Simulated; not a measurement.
Relaxed Sn (beta-Sn type, space group I4_1/amd):

```
CELL_PARAMETERS angstrom
     -2.91651     2.91651     1.57919
      2.91651    -2.91651     1.57919
      2.91651     2.91651    -1.57919
ATOMIC_POSITIONS crystal
  Sn 0.75000 0.25000 0.50000
  Sn 0.00000 0.00000 0.00000
```

In each cell atom 1 (Sn, nearest neighbour Sn at 3.022 Å; its periodic images, 3.16 Å or more away, move with it) moves by s·(1.000, 0.000, 0.000) (along Cartesian x), the rest being held.

The numbers are results of PBEsol (plane waves to 420 eV, PAW, scalar-relativistic), not measurements. k mesh 13×13×13 (Γ-centred), Fermi-Dirac smearing 0.05 eV. E stands for the smeared free energy. With partly filled bands, energies and forces of such displacements shift with the k mesh and the smearing. Sn was relaxed with its symmetry unable to fall. ΔE is measured from the undisplaced structure. The last digit holds for this mesh only.

```
s (Å)   ΔE (meV/cell)
------  -------------
-0.300          191.8
-0.240          118.4
-0.180           64.9
-0.120           28.3
-0.060            7.0
0.000             0.0
0.060             7.0
0.120            28.3
0.180            64.9
0.240           118.4
0.300           191.8
```

**Question.** What force constant k = d²E/ds² at s = 0 does the table give?

**Answer.** 3.9 eV/Å². It is the second difference of the nearest points, corrected with the next pair.

**Question.** With k = 3.86 eV/Å² from the forces, is the well harmonic out to s = 0.300 Å?

**Answer.** ½ks² = 174 meV/cell against the computed 192 meV/cell, so the well is stiffer than harmonic there.

(For displaced atoms, the force is minus the slope of the energy, and its curvature is a force constant, which sets phonon frequencies.)
